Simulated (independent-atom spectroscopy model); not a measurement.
**Data sheet for ErCoGe from an independent-atom model**

Density 9.858 g/cm³ (from a DFT-relaxed cell); formula mass 299 g/mol; mass fractions Er 56.0 %, Co 19.7 %, Ge 24.3 %.

**Photoelectron survey.** Simulated survey. Each area is atoms × Dirac-Hartree-Slater cross section × dipole angular factor (unpolarised light) × TPP-2M mean free path, with flat transmission and tabulated elemental binding energies, so there are no chemical shifts. The TPP-2M gap parameter is set to 0, which shortens the paths if the solid is an insulator. Listed are full shells bound by more than 14 eV, with kinetic energy above 150 eV and area above 1 % of the strongest (a doublet is listed only if both partners pass the cuts on binding and kinetic energy, and then whole if its stronger partner passes 1 %); Auger lines and the 2s levels of N, O and F are left out, and shallow levels are bands in real solids.

Conditions: photon energy 1486.7 eV, 60° between source and analyser.

Peaks as binding energy (eV) (assignment, relative intensity): 24.7 (Er 5p3/2, 5.0), 29.2 (Ge 3d5/2, 7.1), 29.8 (Ge 3d3/2, 4.9), 31.4 (Er 5p1/2, 2.4), 50.6 (Er 5s, 2.6), 58.9 (Co 3p3/2, 10.8), 59.9 (Co 3p1/2, 5.6), 101.0 (Co 3s, 7.0), 120.8 (Ge 3p3/2, 19.9), 124.9 (Ge 3p1/2, 10.3), 167.6 (Er 4d, 100.0), 180.1 (Ge 3s, 10.2), 320.2 (Er 4p3/2, 32.9), 366.2 (Er 4p1/2, 14.3), 449.8 (Er 4s, 11.6), 778.1 (Co 2p3/2, 62.4), 793.2 (Co 2p1/2, 31.8), 925.1 (Co 2s, 21.9), 1217.0 (Ge 2p3/2, 64.6), 1248.1 (Ge 2p1/2, 31.1).

**Electron mean free paths.** Calculated: TPP-2M for λ, Dirac partial waves of free atoms for elastic scattering, and the effective attenuation length L = λ(1 − 0.738 ω), ω being the single-scattering albedo. The TPP-2M gap parameter is set to 0, which shortens the paths if the solid is an insulator. Both formulas are extrapolated above 2 keV.

TPP-2M valence count per formula unit: 22; free-electron plasmon energy 24.5 eV.

```
energy (eV)  inelastic λ (nm)  elastic (nm)  transport (nm)  albedo  attenuation length (nm)
        100             0.458         0.263            1.01   0.311                    0.353
        124             0.480         0.288            1.06   0.311                    0.370
        200             0.579         0.349            1.18   0.329                    0.438
        700              1.25         0.651            2.61   0.325                    0.953
       5000              5.77          1.96            30.2   0.160                     5.09
       5070              5.84          1.98            30.9   0.159                     5.15
       8000              8.53          2.64            60.7   0.123                     7.75
      10000              10.3          3.04            84.5   0.109                     9.46
```

**X-ray fluorescence.** Simulated primary fluorescence of a thick homogeneous sample (Sherman equation, xraylib cascade cross sections); no secondary enhancement or detector response. Only a fixed set of main lines is modelled (Kα, Kβ; from Sc Lℓ, Lη, Lα, Lβ1-4,6,15, Lγ1-3; from Gd Mα and Mβ, which are rough), and Siegbahn partners within 80 eV are merged at their weighted mean. Lines under 1 keV or 0.3 % are left out.

Conditions: 8.048 keV photons, incidence 45°, take-off 45° from the surface.

| energy (keV) | assignment | relative intensity | depth (μm) |
| --- | --- | --- | --- |
| 6.925 | Co Kα1,2 | 100.0 | 2.4 |
| 7.649 | Co Kβ1,3 | 15.2 | 2.7 |

The depth is the 1/e sampling depth of each line in this geometry.
